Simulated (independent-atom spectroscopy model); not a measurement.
**X-ray reflectivity of CeO₂ / GaAs**

Model calculation of the specular X-ray reflectivity by Parratt recursion with Névot-Croce roughness and Henke factors; no beam divergence or background; θ is the grazing angle of incidence, not 2θ. Photon energy 6930.3 eV; layers from the top.

```csv
layer,density (g/cm³),thickness (nm),roughness of its top (nm)
CeO₂,6.55,2.76,0.89
GaAs,5.32,substrate,0.29
```

(θ (°), log₁₀ R): (0.100, -0.04), (0.150, -0.06), (0.200, -0.08), (0.250, -0.11), (0.300, -0.15), (0.350, -0.27), (0.400, -0.96), (0.450, -1.35), (0.500, -1.62), (0.550, -1.83), (0.600, -2.01), (0.650, -2.17), (0.700, -2.31), (0.750, -2.45), (0.800, -2.57), (0.850, -2.69), (0.900, -2.81), (0.950, -2.93), (1.000, -3.04), (1.050, -3.16), (1.100, -3.28), (1.150, -3.40), (1.200, -3.52), (1.250, -3.64), (1.300, -3.77), (1.350, -3.91), (1.400, -4.05), (1.450, -4.19), (1.500, -4.35), (1.550, -4.51), (1.600, -4.68), (1.650, -4.86), (1.700, -5.05), (1.750, -5.26), (1.800, -5.49), (1.850, -5.73), (1.900, -5.98), (1.950, -6.22), (2.000, -6.38), (2.050, -6.44), (2.100, -6.40), (2.150, -6.34), (2.200, -6.27), (2.250, -6.23), (2.300, -6.19), (2.350, -6.18), (2.400, -6.17), (2.450, -6.18), (2.500, -6.20), (2.550, -6.22), (2.600, -6.25), (2.650, -6.29), (2.700, -6.33), (2.750, -6.37), (2.800, -6.42), (2.850, -6.47), (2.900, -6.52), (2.950, -6.57), (3.000, -6.62), (3.050, -6.67)

The reflectivity stays below one half from 0.4° on. Away from its ends the grid shows 1 minimum deeper than 0.02 in log₁₀ R, and log₁₀ R is -6.7 at 3.05°.
